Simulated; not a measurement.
Te2Pd (R-3m), relaxed with PBE+D3(BJ) (plane waves, PAW): a = b = 3.908 Å, c = 17.011 Å, α = β = 90.00°, γ = 120.00°.

| Quantity | Value |
|---|---|
| ΔH_f (eV/atom) | -0.25 |
| B₀ by P(V) fit (GPa) | 41.3 |

The same phase is relaxed and computed with LDA in the same code. What are the cell and these values now?

a = 3.8887 Å, b = 3.8887 Å, c = 16.9023 Å, α = 90.00°, β = 90.00°, γ = 120.00°.

* **ΔH_f (eV/atom)**: -0.29
* **B₀ by P(V) fit (GPa)**: 41.2

Constructed cells (a structure type filled with these elements, in neither database checked): Te2Pd, R-3m (Pd on 3a, Te on 6c). Weakly bound layers, chains or molecules computed without a dispersion correction, so cells and soft constants are ill determined: Te2Pd, R-3m (Pd on 3a, Te on 6c) with LDA. All cells were relaxed under the symmetry of their starts (and spin orders); stability against distortions was not tested throughout. Rows with no word on spin ran without spin polarisation. Scalar-relativistic: spin–orbit coupling is off unless named, which matters more the heavier the elements.

Potentials: the later of the program's two PAW sets.

The program is a plane-wave DFT code.

Formation energies count from the lowest solids of the elements computed at the same level, not from gases.
